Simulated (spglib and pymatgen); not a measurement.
Space group P2₁/m (No. 11); a = 5.134 Å, b = 3.599 Å, c = 9.169 Å, α = γ = 90.00°, β = 97.56°

```tsv
atom	site	symmetry	x	y	z
Hf	2e	m	0.7144	0.2500	0.3486
S	2e	m	0.1243	0.2500	0.8218
S	2e	m	0.2377	0.2500	0.4481
S	2e	m	0.4728	0.7500	0.1781
```

**Question.** Do the factor-group analysis of the Γ-point phonons.

**Answer.** Point group 2/m, 8 atoms in the primitive cell, 24 modes. Γ = 8Ag + 4Bg + 4Au + 8Bu. Acoustic: Au + 2Bu. IR active: 3Au + 6Bu. Raman active: 8Ag + 4Bg. Silent: none. (Labels as in phonopy's character tables, standard setting.)

Structure: Materials Project mp-9922, relaxed with DFT. (spglib and pymatgen; tolerance 0.01 Å.)
